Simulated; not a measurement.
GdP5

Level of theory: DFT, PBE, scalar-relativistic, collinear spin; plane waves to 420 eV with PAW datasets, 6×4×6 k-mesh, Gaussian smearing of 0.05 eV; PAW files: the program's generated set soft_2.

```
Gd P
1.0
     4.97419    0.00000    0.00921
     0.00000    9.49724    0.00000
    -1.17077    0.00000    5.27057
Gd P
2 10
Cartesian
  -0.3706 2.3743 1.8445
  4.1740 7.1229 3.4353
  0.3392 2.3743 4.7375
  3.4642 7.1229 0.5423
  1.8547 5.6233 0.2353
  1.9487 0.8746 5.0445
  1.9487 3.8740 5.0445
  1.8547 8.6226 0.2353
  0.9574 5.0350 2.1303
  2.8460 0.2864 3.1495
  2.8460 4.4622 3.1495
  0.9574 9.2108 2.1303
```

The chain of runs began from a cell as deposited in COD, expanded in volume.

Magnetic state: ferromagnetic, site spin moments Gd 6.95 μB.

The run above is the reference. The same cell was run again with other input settings; several of them aren't fit for production, so the rows show the settings' effect and aren't properties of the material.

```tsv
keys changed	outcome	ΔE (meV/atom)	P (GPa)	gap on the mesh (eV)	cell moment (μB)	largest force component (eV/Å)	SCF iterations	rough core-seconds	new warnings
none (reference)	converged	0.0	0.0	0.02	14.00	0.006	–	–	–
hamiltonian.xc: "pbe" → "rpbe"	converged	–	1.9	0.07	14.00	0.016	11	90	–
total_charge: 1	converged	–	1.4	metal	14.09	0.451	11	130	–
hamiltonian.xc: "pbe" → "lda"; kpoints.mp_grid.grid: [6, 4, 6] → [4, 3, 4]; scf.occupations.width: 0.05 → 0.15	converged	–	-4.7	metal	13.98	0.049	11	30	–
total_charge: 1; kpoints.mp_grid.grid: [6, 4, 6] → [5, 3, 5]	converged	–	1.5	metal	14.10	0.465	12	40	–
scf.algorithm: "density_mixing"	converged	0.0	0.0	0.02	14.00	0.006	11	80	–
scf.lower_state_search: "off"	converged	0.0	0.0	0.02	14.00	0.006	15	130	–
```

These changes also left energy (to 0.1 meV/atom), pressure, gap, moment and forces as in the reference: basis.ecutrho_ratio: 4 → 9.

ΔE is the energy with the smearing extrapolated to zero. It is left out where the change alters the Hamiltonian or the spin treatment. The varied runs start from atomic densities (corrected by the program's trained start where that serves), with the default search for lower states unless a row changes it, while the reference went on from a saved state, so a magnet may end in another state whatever the setting.

(1) What happens with these changes: kpoints.mp_grid.grid: [6, 4, 6] → [2, 1, 2]?

Answer:

(1) outcome converged, ΔE (meV/atom) 53.0, P (GPa) 0.4, gap on the mesh (eV) 0 (bands touch), cell moment (μB) 13.76, largest force component (eV/Å) 0.429, SCF iterations 10, rough core-seconds 8.

1 further run (cut off, refused for memory, with changed atoms or starts, or in doubt) is left out.

Of the reference: Semilocal functionals without a U place occupied f levels too high and empty ones too low, so gaps that touch them come out too small. Spin–orbit coupling, which matters for such heavy elements, is left out. The run wasn't fully tested for a lower electronic state. Site moments are of spin, integrated over atomic spheres. 

Hardware used for the timed runs behind this: 4 threads of Intel Xeon Platinum 8488C (Sapphire Rapids). The hosts were shared with other jobs. The program was a development build.
